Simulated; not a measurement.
Single point with PBE, no spin polarisation. Cutoff 420 eV, PAW datasets, 4×4×4 Γ-centred k mesh, fermi-dirac filling (width 0.0155 eV).

Computed maps in the lattice plane spanned by b (left to right, 6.78 Å, 21 points from zero) and c (bottom to top, 6.78 Å, 21 points from zero), 90° apart, at height 0.500 along a. The fields are smooth PAW ones with compensation charges, not the true ones near nuclei.

Valence density. Digits on a logarithmic scale: 0 up to 0.03 e/Å³, each further digit a factor of 1.6, 9 from 1.3 e/Å³ up:
```
456899997544579999865
345799986533568999754
234677765422456777643
113455554222245555431
011233332222223333211
001111222333322211110
111101124566542110111
322111246899864211122
333211358999985311233
443222369999996322234
443222369999996322234
333211358999985311233
322111246899864211122
111101124566542110111
001111222333322211110
011233332222223333211
113455554222245555431
234677765422456777643
345799986533568999754
456899997544579999865
457999998644689999975
```

ELF. Ten even steps from '0' (0.02) to '9' (0.80):
```
356642266633666224665
247776677622677667774
127888888511588888872
014899996200269999841
000257631000013675200
000001100111100110000
000000001233210000000
111000013455431000011
221100124677642100112
332100135788753100123
332100135788753100123
221100124677642100112
111000013455431000011
000000001233210000000
000001100111100110000
000257631000013675200
014899996200269999841
127888888511588888872
247776677622677667774
356642266633666224665
356629246644664292665
```

Task: The cell is AuI3. Which atoms lie within 0.2 Å of this plane, and where (fractions of b and c)?

Result: I at (0.75, 0.00), I at (0.25, 0.00), Au at (0.50, 0.50). The whole cell:
```
I Au
1.0
     6.78406    0.00000    0.00000
     0.00000    6.78406    0.00000
     0.00000    0.00000    6.78406
I Au
6 2
Direct
  0.25000 0.00000 0.50000
  0.50000 0.75000 0.00000
  0.75000 0.00000 0.50000
  0.50000 0.25000 0.00000
  0.00000 0.50000 0.75000
  0.00000 0.50000 0.25000
  0.00000 0.00000 0.00000
  0.50000 0.50000 0.50000
```

Origin: a known structure type with other elements, at an estimated volume, so it need not be a known compound.

The run behind this (8 atoms in its input) took 63 s on one thread (processor not recorded). The program was a development build.
